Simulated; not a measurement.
CoSi in space group P2_13 (No. 198; Co on 4a, Si on 4a) at seven volumes, the unnamed program at the PBE level (PAW), atoms relaxed in a fixed cubic cell at each. One row is withheld.

```tsv
V (Å³/atom)	P (GPa)
9.895	25.86
10.222	?
10.548	7.19
10.874	-0.03
11.200	-6.02
11.526	-11.00
11.853	-15.03
```

### Question
Fit the shown pressures and predict the withheld one.

### Answer
P = (3/2)B₀(x^(7/2) − x^(5/2))[1 + (3/4)(B′ − 4)(x − 1)] with x = (V₀/V)^(2/3). Least squares on the six rows gives V₀ = 10.873 Å³/atom, B₀ = 217 GPa, B′ = 4.99. At V = 10.222, x = 1.0420 and P = 15.63 GPa. The run itself gave 15.74 GPa.

The cell was relaxed with PBE under the symmetry of its start. No spin polarisation was allowed.

Potentials: the earlier of the program's two PAW sets.
